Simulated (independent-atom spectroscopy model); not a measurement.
Calculated core-loss signals from Born partial cross sections, each subshell integrated from its own tabulated edge; fine structure, white lines and giant resonances are missing. Listed are K, p, d and f edges from 35 to 3200 eV; where a pair is split by more than 0.35 of the window only the lower edge is given, and overlap of windows is ignored. Conditions: 200 keV beam, collection semi-angle 10 mrad, window 100 eV.

Q: Every element of the compound shows at least one peak. Which elements are present, and in what ratio?

| edge (eV) | relative intensity |
| --- | --- |
| 59 | 100.0 |
| 284 | 34.7 |
| 399 | 29.5 |
| 778 | 6.4 |

In this model the signal per atom, relative to the largest, is 1.00 for the peak at 59, 0.174 for the peak at 284, 0.295 for the peak at 399.

A: ScCoC₂. Assignments: 59 Co M2,3, 284 C K, 399 Sc L2,3, 778 Co L2,3. Intensity over signal per atom gives Co 100.0/1.00 ≈ 100, C 34.7/0.174 ≈ 200, Sc 29.5/0.295 ≈ 100, in the ratio 1 : 2 : 1.
